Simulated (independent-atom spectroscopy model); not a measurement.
Calculated: specular X-ray reflectivity by Parratt recursion with Névot-Croce roughness and Henke factors; no beam divergence or background; θ is the grazing angle of incidence, not 2θ. Photon energy 6930.3 eV (λ = 1.7890 Å).

Problem. A film of Ta lies on Si (density 2.33 g/cm³, roughness 0.69 nm). What thickness, density and surface roughness give this curve?

```tsv
θ (°)	log₁₀ R
0.09	-0.02
0.13	-0.02
0.17	-0.03
0.21	-0.04
0.25	-0.05
0.29	-0.06
0.33	-0.07
0.37	-0.08
0.41	-0.10
0.45	-0.12
0.49	-0.16
0.53	-0.24
0.57	-0.45
0.61	-0.75
0.65	-1.08
0.69	-1.34
0.73	-1.28
0.77	-1.87
0.81	-1.87
0.85	-1.69
0.89	-2.14
0.93	-2.70
0.97	-2.13
1.01	-2.21
1.05	-2.98
1.09	-3.01
1.13	-2.52
1.17	-2.69
1.21	-3.63
1.25	-3.44
1.29	-2.94
1.33	-3.08
1.37	-3.99
1.41	-4.00
1.45	-3.37
1.49	-3.44
1.53	-4.15
1.57	-4.74
1.61	-3.83
1.65	-3.79
```

Solution. The curve was made with thickness 28.3 nm, density 14.9 g/cm³ and roughness 0.94 nm. In a fit the fringe spacing fixes the thickness, the fringe contrast, and the critical angle where the film's is the higher one, the density, and the decay at high angle the roughness. Three successive clear minima on this grid, from 1.21° to 1.57°, give λ/(2Δsin θ) ≈ 28 nm without a refraction correction.
